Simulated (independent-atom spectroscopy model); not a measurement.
Simulated characterisation of BaGaGeH

Density 5.335 g/cm³ (from a cell in the Crystallography Open Database); formula mass 281 g/mol; mass fractions Ba 48.9 %, Ga 24.8 %, Ge 25.9 %, H 0.4 %.

**Photoelectron survey.** Simulated survey. Each area is atoms × Dirac-Hartree-Slater cross section × dipole angular factor (unpolarised light) × TPP-2M mean free path, with flat transmission and tabulated elemental binding energies, so there are no chemical shifts. The TPP-2M gap parameter is set to 0, which shortens the paths if the solid is an insulator. At this photon energy non-dipole terms are ignored and TPP-2M is extrapolated. Listed are full shells bound by more than 14 eV, with kinetic energy above 150 eV and area above 1 % of the strongest (a doublet is listed only if both partners pass the cuts on binding and kinetic energy, and then whole if its stronger partner passes 1 %); Auger lines and the 2s levels of N, O and F are left out, and shallow levels are bands in real solids.

Conditions: photon energy 9251.7 eV, 60° between source and analyser.

Peaks as binding energy (eV) (assignment, relative intensity): 89.9 (Ba 4d5/2, 1.7), 92.6 (Ba 4d3/2, 1.3), 100.0 (Ga 3p3/2, 1.6), 103.5 (Ga 3p1/2, 0.89), 120.8 (Ge 3p3/2, 1.9), 124.9 (Ge 3p1/2, 1.1), 159.5 (Ga 3s, 3.4), 178.6 (Ba 4p3/2, 6.4), 180.1 (Ge 3s, 3.8), 192.0 (Ba 4p1/2, 3.8), 253.5 (Ba 4s, 5.2), 780.5 (Ba 3d5/2, 8.7), 795.7 (Ba 3d3/2, 6.4), 1063.0 (Ba 3p3/2, 28.8), 1116.4 (Ga 2p3/2, 11.1), 1137.0 (Ba 3p1/2, 16.7), 1143.2 (Ga 2p1/2, 6.1), 1217.0 (Ge 2p3/2, 13.0), 1248.1 (Ge 2p1/2, 7.2), 1293.0 (Ba 3s, 20.2), 1299.0 (Ga 2s, 20.5), 1414.6 (Ge 2s, 22.3), 5247.0 (Ba 2p3/2, 100.0), 5624.0 (Ba 2p1/2, 54.5), 5989.0 (Ba 2s, 44.1).

**X-ray fluorescence.** Simulated primary fluorescence of a thick homogeneous sample (Sherman equation, xraylib cascade cross sections); no secondary enhancement or detector response. Only a fixed set of main lines is modelled (Kα, Kβ; from Sc Lℓ, Lη, Lα, Lβ1-4,6,15, Lγ1-3; from Gd Mα and Mβ, which are rough), and Siegbahn partners within 80 eV are merged at their weighted mean. Lines under 1 keV or 0.3 % are left out.

Conditions: 15 keV photons, incidence 30°, take-off 60° from the surface.

```
energy (keV)  assignment  relative intensity  depth (μm)
       4.465    Ba Lα1,2                 5.9         3.6
       4.827      Ba Lβ1                 3.9         4.1
       4.897    Ba Lβ3,4                 2.1         4.2
       5.157   Ba Lβ2,15                 1.2         4.6
       5.531      Ba Lγ1                0.51         3.3
       5.804    Ba Lγ2,3                0.35         3.1
       9.243    Ga Kα1,2                78.5         6.1
       9.876    Ge Kα1,2               100.0         6.6
      10.263    Ga Kβ1,3                12.6         7.0
      10.980    Ge Kβ1,3                13.6         6.3
      11.101      Ge Kβ2                0.30         6.4
```

The depth is the 1/e sampling depth of each line in this geometry.

**Electron-excited X-ray lines.** Calculated thin-foil intensities (RBEB ionisation, xraylib yields and rates) for an ideal detector. Only a fixed set of main lines is modelled (Kα, Kβ; from Sc Lℓ, Lη, Lα, Lβ1-4,6,15, Lγ1-3; from Gd Mα and Mβ, which are rough), and Siegbahn partners within 80 eV are merged at their weighted mean. Lines under 0.5 % are left out.

Conditions: 80 keV beam, spectrum up to 10 keV.

```
energy (keV)  assignment  relative intensity
       0.957       Ga Lℓ                 5.0
       0.984       Ga Lη                 2.1
       1.037       Ge Lℓ                 4.9
       1.068       Ge Lη                 1.9
       1.098    Ga Lα1,2                95.7
       1.125      Ga Lβ1                43.6
       1.188    Ge Lα1,2               100.0
       1.193    Ga Lβ3,4                 5.4
       1.219      Ge Lβ1                42.2
       1.291    Ge Lβ3,4                 5.5
       3.954       Ba Lℓ                 3.2
       4.331       Ba Lη                 1.0
       4.465    Ba Lα1,2                81.7
       4.827      Ba Lβ1                36.1
       4.897    Ba Lβ3,4                14.1
       4.994      Ba Lβ6                0.71
       5.157   Ba Lβ2,15                12.9
       5.531      Ba Lγ1                 5.8
       5.804    Ba Lγ2,3                 3.2
       9.243    Ga Kα1,2                70.4
       9.876    Ge Kα1,2                66.3
```

**X-ray optical constants.** Computed refractive index n = 1 − δ + iβ (Henke tables, independent atoms, no near-edge structure). The attenuation length counts photoabsorption alone, and no critical angle is given where β exceeds 0.3 δ.

```
hν (eV)          δ          β  attenuation length (μm)  critical angle (°)
    112  1.155e-02  4.830e-02                   0.0182                   –
    147  2.005e-02  1.327e-02                   0.0506                   –
    477  2.409e-03  8.822e-04                    0.234                   –
  524.9  2.007e-03  6.749e-04                    0.279                   –
  676.8  1.145e-03  3.094e-04                    0.471                2.74
  929.7  6.394e-04  3.339e-04                    0.318                   –
   3240  8.658e-05  1.229e-05                     2.48               0.754
12398.4  6.072e-06  5.441e-07                     14.6               0.200
22162.9  1.930e-06  6.219e-08                     71.6               0.113
```

The total electron density is 1.37 per Å³.
